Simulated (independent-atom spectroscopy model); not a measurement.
X-ray reflectivity of In₂O₃ / Au / TiN / InP

Model calculation of the specular X-ray reflectivity by Parratt recursion with Névot-Croce roughness and Henke factors; no beam divergence or background; θ is the grazing angle of incidence, not 2θ. Photon energy 17479.3 eV; layers from the top.

| layer | density (g/cm³) | thickness (nm) | roughness of its top (nm) |
| --- | --- | --- | --- |
| In₂O₃ | 6.61 | 44.4 | 0.93 |
| Au | 18.57 | 7.06 | 0.38 |
| TiN | 4.84 | 1.6 | 0.29 |
| InP | 4.81 | substrate | 0.12 |

```
θ (°)  log₁₀ R
 0.06    -0.01
 0.07    -0.01
 0.08    -0.01
 0.09    -0.01
  0.1    -0.02
 0.11    -0.02
 0.12    -0.02
 0.13    -0.03
 0.14    -0.04
 0.15    -0.05
 0.16    -0.14
 0.17    -0.25
 0.18    -1.02
 0.19    -0.27
  0.2    -0.51
 0.21    -0.46
 0.22    -0.34
 0.23    -0.62
 0.24    -0.53
 0.25    -0.47
 0.26    -0.72
 0.27    -0.79
 0.28    -0.68
 0.29    -0.89
  0.3    -1.21
 0.31    -1.10
 0.32    -1.19
 0.33    -1.67
 0.34    -1.92
 0.35    -1.79
 0.36    -2.14
 0.37    -3.38
 0.38    -3.63
 0.39    -3.58
  0.4    -2.61
 0.41    -2.31
 0.42    -2.49
 0.43    -2.55
 0.44    -2.16
 0.45    -2.05
 0.46    -2.22
 0.47    -2.30
 0.48    -2.12
 0.49    -2.10
  0.5    -2.28
 0.51    -2.39
 0.52    -2.30
 0.53    -2.33
 0.54    -2.56
 0.55    -2.74
 0.56    -2.70
 0.57    -2.78
 0.58    -3.13
 0.59    -3.49
  0.6    -3.48
 0.61    -3.70
 0.62    -4.65
 0.63    -4.77
 0.64    -4.44
 0.65    -4.33
```

The reflectivity stays below one half from 0.2° on. Away from its ends the grid shows 12 minima deeper than 0.02 in log₁₀ R, and log₁₀ R is -4.3 at 0.65°. Above the critical angle this step would barely resolve the fastest fringes.
